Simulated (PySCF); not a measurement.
C3H8GeSi (SMILES CC1=[CH][GeH2][SiH2]1): values from several kinds of calculation

**Molecular properties.** Dipole moment: 1.02 D (PBE/def2-TZVP, PySCF) [1]. Dipole moment: 0.86 D (ωB97X/def2-TZVP, PySCF) [1]. Highest occupied level: -6.41 eV (PBE/def2-TZVP, PySCF) [1]. Highest occupied level: -9.70 eV (ωB97X/def2-TZVP, PySCF) [1]. Mean static polarisability: 97.5 bohr³ (PBE/def2-TZVP, PySCF) [1]. Mean static polarisability: 93.0 bohr³ (ωB97X/def2-TZVP, PySCF) [1]. Orbital gap: 5.02 eV (PBE/def2-TZVP, PySCF) [1]. Orbital gap: 11.52 eV (ωB97X/def2-TZVP, PySCF) [1].

[1] gas phase, geometry PBE0-D3(BJ)/def2-SVP.

Levels differ between rows, so values are not all on one footing.
